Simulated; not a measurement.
The relaxed structure here is a generated cell of Ge2W: the first start was made by placing the elements on the sites of a structure type, and the end was not matched to a known phase here, so it may be hypothetical.

One stationary structure of Ge2W. Space group P4₂/mnm (No. 136). All values below come from r2SCAN (plane waves to 500 eV, PAW, scalar-relativistic).

```cif
data_Ge4W2
_chemical_formula_sum 'W2 Ge4'
_space_group_name_H-M_alt 'P42/mnm'
_space_group_IT_number 136
_space_group_name_Hall '-P 4n 2n'
_cell_length_a 6.67177
_cell_length_b 6.67177
_cell_length_c 2.79661
_cell_angle_alpha 90.000
_cell_angle_beta 90.000
_cell_angle_gamma 90.000
loop_
_atom_site_label
_atom_site_type_symbol
_atom_site_symmetry_multiplicity
_atom_site_Wyckoff_symbol
_atom_site_fract_x
_atom_site_fract_y
_atom_site_fract_z
_atom_site_occupancy
W1 W 2 a 0.00000 0.00000 0.00000 1
Ge1 Ge 4 g 0.23002 0.23002 0.50000 1
```

```json
{
 "volume_per_atom": "20.75 Å³",
 "band_gap": "no gap (metallic)",
 "Density of states at the Fermi level": "about 0.63 states/eV/atom (0.05 eV Fermi–Dirac broadening, 7×7×17 k-mesh)",
 "shortest_distances": "Ge–W 2.55 Å; W–W 2.80 Å; Ge–Ge 2.80 Å",
 "k-mesh": "7×7×17"
}
```

The run was done without spin polarisation, so magnetism was not tested.

The run could not lose the symmetry of its start: the end is stationary, and may be a saddle point rather than a minimum.
